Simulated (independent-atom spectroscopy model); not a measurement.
# X-ray fluorescence of BaCaNdSbO₆

Material: BaCaNdSbO₆, density 5.855 g/cm³ (from a DFT-relaxed cell). Calculated with the Sherman equation for a thick sample under monochromatic light: primary fluorescence only, ideal detector. Only a fixed set of main lines is modelled (Kα, Kβ; from Sc Lℓ, Lη, Lα, Lβ1-4,6,15, Lγ1-3; from Gd Mα and Mβ, which are rough), and Siegbahn partners within 80 eV are merged at their weighted mean. Lines under 1 keV or 0.3 % are left out.

Conditions: 12 keV photons, incidence 60°, take-off 40° from the surface.

| energy (keV) | assignment | relative intensity | depth (μm) |
| --- | --- | --- | --- |
| 3.188 | Sb Lℓ | 0.79 | 1.6 |
| 3.437 | Sb Lη | 0.37 | 1.9 |
| 3.604 | Sb Lα1,2 | 27.5 | 2.1 |
| 3.690 | Ca Kα1,2 | 26.7 | 2.2 |
| 3.844 | Sb Lβ1 | 16.6 | 2.4 |
| 3.915 | Sb Lβ3,4 | 9.4 | 2.5 |
| 3.954 | Ba Lℓ | 2.2 | 2.6 |
| 4.013 | Ca Kβ1,3 | 4.0 | 2.6 |
| 4.101 | Sb Lβ2,15 | 3.9 | 2.4 |
| 4.331 | Ba Lη | 0.74 | 2.1 |
| 4.349 | Sb Lγ1 | 1.8 | 2.1 |
| 4.465 | Ba Lα1,2 | 44.5 | 2.0 |
| 4.600 | Sb Lγ2,3 | 1.6 | 2.1 |
| 4.633 | Nd Lℓ | 3.3 | 2.1 |
| 4.827 | Ba Lβ1 | 28.1 | 2.2 |
| 4.897 | Ba Lβ3,4 | 13.0 | 2.3 |
| 4.994 | Ba Lβ6 | 0.46 | 2.4 |
| 5.146 | Nd Lη | 1.5 | 2.5 |
| 5.157 | Ba Lβ2,15 | 9.0 | 2.5 |
| 5.228 | Nd Lα1,2 | 100.0 | 2.6 |
| 5.531 | Ba Lγ1 | 4.9 | 2.4 |
| 5.722 | Nd Lβ1 | 50.3 | 2.3 |
| 5.723 | Nd Lβ4 | 7.5 | 2.3 |
| 5.804 | Ba Lγ2,3 | 3.1 | 2.4 |
| 5.829 | Nd Lβ3 | 11.6 | 2.4 |
| 5.893 | Nd Lβ6 | 0.86 | 2.5 |
| 6.090 | Nd Lβ2,15 | 15.8 | 2.5 |
| 6.604 | Nd Lγ1 | 9.2 | 2.5 |
| 6.894 | Nd Lγ2,3 | 4.8 | 2.5 |

The depth is the 1/e sampling depth of each line in this geometry.

No peak is listed for O: its lines are not excited, lie outside the range or fall under the cut.
